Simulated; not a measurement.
Polymorphs of B, each relaxed with plane-wave PAW PBE:

A: Cmce, a = 2.938 Å, b = 5.325 Å, c = 3.263 Å, α = β = γ = 90.00°

B: diamond (Fd-3m), a = 4.051 Å, b = 4.051 Å, c = 4.051 Å, α = 90.00°, β = 90.00°, γ = 90.00°

C: bcc (W type) (Im-3m), a = b = c = 2.3063 Å, α = β = γ = 90.00°

D: Pm-3m, a = 4.157 Å, b = 4.157 Å, c = 4.157 Å, α = 90.00°, β = 90.00°, γ = 90.00°

E: I4_132, a = 4.652 Å, b = 4.652 Å, c = 4.652 Å, α = 90.00°, β = 90.00°, γ = 90.00°

F: simple cubic (Pm-3m), a = b = c = 1.8853 Å, α = β = γ = 90.00°

**Question.** Put the candidates in order of energy per atom at 0 K, lowest first, for PBE.

**Answer.** A (+0 meV/atom), D (+232 meV/atom), E (+394 meV/atom), B (+674 meV/atom), F (+823 meV/atom), C (+1442 meV/atom)

**Question.** Give each one's gap.

**Answer.** A no gap; B no gap; C no gap; D no gap; E 1.48 eV; F no gap.

Constructed cells (a structure type filled with these elements, in neither database checked): C; F. Typed or built starts, not in the databases checked: A; B; D; E. Not the usual ambient phase: A; B; C; D; E; F. All cells were relaxed under the symmetry of their starts (and spin orders); stability against distortions was not tested throughout.

Energies hold the estimated change up to a 700 eV cutoff; steps of a few meV lie near the error of the meshes.

Potentials: the earlier of the program's two PAW sets.
